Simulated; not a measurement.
Si:
Space group Cmcm (No. 63); a = 3.8309 Å, b = 10.7178 Å, c = 12.6836 Å, α = β = γ = 90.00°

```json
[
 {"atom": "Si", "site": "8f", "symmetry": "m..", "x": "0.0000", "y": "0.2427", "z": "0.5549"},
 {"atom": "Si", "site": "8f", "symmetry": "m..", "x": "0.0000", "y": "0.5713", "z": "0.1573"},
 {"atom": "Si", "site": "8f", "symmetry": "m..", "x": "0.0000", "y": "0.0287", "z": "0.5906"}
]
```
(The calculation used a cell of 12 atoms; values per cell refer to that cell.)

Relaxed at zero pressure with the unnamed program at the r²SCAN level (PAW).

### Question
The volume is raised by 3 % and shape and atoms relax at that volume. What pressure results, and how do the axes share the change?

### Answer
-2.3 GPa; a 1.0 %, b 0.8 %, c 1.2 %; the energy rises by 5 meV/atom.

### Question
The gap sampled on the k-mesh is 0.70 eV before. And after?

### Answer
0.75 eV.

### Question
Give the new structure.

### Answer

Space group Cmcm (No. 63); a = 3.8703 Å, b = 10.8015 Å, c = 12.8309 Å, α = β = γ = 90.00°

| atom | site | symmetry | x | y | z |
|---|---|---|---|---|---|
| Si | 8f | m.. | 0.0000 | 0.2427 | 0.5544 |
| Si | 8f | m.. | 0.0000 | 0.5711 | 0.1571 |
| Si | 8f | m.. | 0.0000 | 0.0284 | 0.5901 |

The phase is kept; no other phase was compared at this pressure.

The first step of the workflow began from a Materials Project structure, measured or hypothetical; the Crystallography Open Database copy checked does not list it. It is not the phase usual at ambient conditions (space group No. 227). Symmetry was held in the r²SCAN relaxation; phonons on a q-mesh show no instability.

Potentials: the earlier of the program's two PAW sets. The files were generated under PBE; for other functionals the program regenerates the frozen cores, and for LDA and PBEsol the local potential too.
